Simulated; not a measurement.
Data sheet: AlAs (DFT)

AlAs:
```xyz
4
Lattice="4.0057 0.0000 0.0000 -2.0029 3.4690 0.0000 0.0000 0.0000 6.5878" Properties=species:S:1:pos:R:3 pbc="T T T"
Al     2.0029     1.1563     6.5864
Al     0.0000     2.3127     3.2924
As     2.0029     1.1563     4.1202
As     0.0000     2.3127     0.8263
```

Space group P6_3mc (No. 186), wurtzite; conventional cell a = b = 4.006 Å, c = 6.588 Å, α = β = 90.00°, γ = 120.00°.

Method: r²SCAN (plane waves, PAW). Structure relaxed to zero pressure with the same functional. Other levels are named where they apply.

**Cell and energy**

```json
{
 "volume_per_atom": "22.89 Å³",
 "density": "3.70 g/cm³"
}
```

**Electronic structure**

```json
{
 "band_gap": "2.12 eV (indirect)",
 "valence_band_maximum": "at Γ",
 "conduction_band_minimum": "on the L–M line, 26 % of the way from L (6 equivalent valleys)",
 "smallest_direct_gap_on_the_standard_path": "2.29 eV",
 "electron_effective_mass": "0.19, 0.23, 4.6 mₑ (principal values)",
 "Hole effective mass, band 1 of 2 at the edge": "1.4 along x, 1.1 along z (mₑ)",
 "Hole effective mass, band 2 of 2 at the edge": "0.13 along x, 1.1 along z (mₑ)"
}
```

**Mechanics**

```json
{
 "Bulk modulus (Birch–Murnaghan fit)": "75.6 GPa",
 "Pressure derivative B′": "4.2",
 "Elastic constants (relaxed ions, GPa)": "C11 = 140, C12 = 50.9, C13 = 34.8, C33 = 161, C44 = 35.8",
 "mechanical_stability": "stable (all eigenvalues of C positive)",
 "hill_bulk_and_shear_moduli": "75.8 and 43.7 GPa",
 "Young's modulus": "110 GPa",
 "Poisson's ratio": "0.26",
 "debye_temperature_from_the_elastic_constants": "401 K"
}
```

The cell is a constructed one: a structure type filled with these elements; the Crystallography Open Database copy checked does not list it. It is not the phase usual at ambient conditions (space group No. 216). The r²SCAN relaxation kept the symmetry of its start; its stability against distortions is not shown here. Scalar-relativistic: spin–orbit coupling is off unless named, which matters more the heavier the elements.

Potentials: the later of the program's two PAW sets.
